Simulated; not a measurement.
The calculation used DFT PBE, scalar-relativistic, plane waves, PAW. All cells share a 420 eV cutoff and Γ-centred k meshes spaced at most about 0.3 Å⁻¹ (about 0.25 or finer for metals, 2π included). No spin polarisation in the final relaxations.

These are static total energies at zero pressure. All come from trial cells, and lower structures may exist.

Question: Order these relaxed structures of ZnS2 by energy, lowest first, with the energy over the lowest of them.
A.

Space group I4/mmm (No. 139). a = 4.701 Å, b = 4.701 Å, c = 4.975 Å, α = 90.00°, β = 90.00°, γ = 90.00°
| atom | site | symmetry | x | y | z |
| --- | --- | --- | --- | --- | --- |
| Zn | 2b | 4/mmm | 0.0000 | 0.0000 | 0.5000 |
| S | 4d | -4m2 | 0.5000 | 0.0000 | 0.2500 |

B.

Space group P-6m2 (No. 187). a = 3.181 Å, b = 3.181 Å, c = 10.726 Å, α = 90.00°, β = 90.00°, γ = 120.00°
```
atom  site  symmetry       x       y       z
  Zn    1a      -6m2  0.0000  0.0000  0.0000
   S    2h       3m. 0.3333  0.6667  0.1551
```

C.

Space group P4_2/mnm (No. 136). a = 5.742 Å, b = 5.742 Å, c = 3.687 Å, α = 90.00°, β = 90.00°, γ = 90.00°
```json
{"atom": "Zn", "site": "2a", "symmetry": "m.mm", "x": "0.0000", "y": "0.0000", "z": "0.0000"}
{"atom": "S", "site": "4f", "symmetry": "m.2m", "x": "0.8222", "y": "0.1778", "z": "0.5000"}
```

D.

Space group C2/c (No. 15). a = 6.691 Å, b = 3.869 Å, c = 9.346 Å, α = 90.00°, β = 103.71°, γ = 90.00°
```
atom  site  symmetry       x       y       z
  Zn    4e         2  0.5000  0.7540  0.7500
   S    8f         1  0.2889  0.2526  0.6159
```

Answer: D (0 meV/atom), A (389 meV/atom), C (494 meV/atom), B (567 meV/atom). Forms: D C2/c; A I4/mmm; C rutile type, P4_2/mnm; B P-6m2. Counting S atoms around Zn (those within 1.25 times the shortest such distance or 1.15 times the sum of covalent radii; a plus sign parts nearer from farther groups): D has Zn 6; A has Zn 8; C has Zn 4+2; B has Zn 6. D holds S–S pairs (shortest 2.10 Å) (bonds between like non-metal atoms; other contacts aren't counted).

Weakly bound directions are ill-defined at this level, which has no dispersion term (P-6m2), and this can change margins and order among such cells. A magnetic state wasn't ruled out in cells without spin, among them P4_2/mnm, P-6m2. Cells relaxed within their symmetry can be saddle points. Some candidate types were left out of the draw beforehand, so a known form may be missing.

Time and hardware: 4 of the runs behind this (PBE cell relaxation; inputs of 3 to 6 atoms) took 42 s to 3 min of wall time each, on one thread of Arm Neoverse V1. Launch command: `dft run input.yaml --threads 1 --pin off --max-ram 2560MiB --backend cpu --events-out ev --progress --plain --runs-dir out`. The hosts were shared with other jobs. The program was a development build.
